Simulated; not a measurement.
An input:

Input:
```yaml
crystal:
  lattice:
    - [6.0466335267, 0.0, 0.0]
    - [-3.0233167634, 5.2365382415, 0.0]
    - [0.0, 0.0, 4.771802902]
  atoms:
    - { symbol: Tc, position: [0.0, 0.0, 0.0] }
    - { symbol: Cs, position: [0.3333333333, 0.6666666667, 0.2944578685] }
    - { symbol: Cs, position: [0.6666666667, 0.3333333333, 0.7055421315] }
    - { symbol: F, position: [0.305652635, 0.1528263175, 0.2235297223] }
    - { symbol: F, position: [0.8471736825, 0.1528263175, 0.2235297223] }
    - { symbol: F, position: [0.8471736825, 0.694347365, 0.2235297223] }
    - { symbol: F, position: [0.1528263175, 0.305652635, 0.7764702777] }
    - { symbol: F, position: [0.1528263175, 0.8471736825, 0.7764702777] }
    - { symbol: F, position: [0.694347365, 0.8471736825, 0.7764702777] }
kpoints:
  mp_grid: { grid: [8, 8, 9] }
  band_path:
    path:
      - [[0.0, 0.0, 0.0], [0.5, 0.0, 0.0], [0.3333333333, 0.3333333333, 0.0], [0.0, 0.0, 0.0], [0.0, 0.0, 0.5], [0.5, 0.0, 0.5], [0.3333333333, 0.3333333333, 0.5], [0.0, 0.0, 0.5]]  # Γ-M-K-Γ-A-L-H-A
      - [[0.5, 0.0, 0.5], [0.5, 0.0, 0.0]]  # L-M
      - [[0.3333333333, 0.3333333333, 0.5], [0.3333333333, 0.3333333333, 0.0]]  # H-K
    npoints: 12
basis: { xc_grid: 2 }
hamiltonian:
  xc: lda
  pseudopotentials: { kind: paw }
scf:
  n_extra_bands: 18
  convergence: { dr2_threshold: 0.0000000001 }
  occupations: { method: gaussian, width: 0.05 }
checkpoint: { write: metal.run }
output:
  forces: true
  stress: true
  eigenvalues: true
  cutoff_correction: 700 eV
  dos:
    e_range: [-15.0, 12.0]
    de: 0.05
    nscf_kmesh: { grid: [12, 12, 13] }
    projected: { site_lists: { cell: [Cs, F, Tc] } }
```

Problem. How many symmetry operations and irreducible k-points will the run report?

Solution. 12 operations, 70 of 576 k-points.

Problem. With a cutoff of 500 eV, how many plane waves at Γ?

Solution. 3809.

It took about 4 core-minutes (a rough figure) on shared server cores.

Space group P-3m1. The workflow started from an entry of the Crystallography Open Database (COD, 200 K). Its standing as an ambient phase is unchecked. The cell was relaxed with LDA under the symmetry of its start; of distortions, only those at the zone centre were tested. The run is not spin-polarised. With an odd number of electrons in the cell and no spin polarisation, the count alone makes it a metal. Scalar-relativistic: spin–orbit coupling is off unless named, which matters more the heavier the elements.

Potentials: the later of the program's two PAW sets.

The program is a plane-wave DFT code.
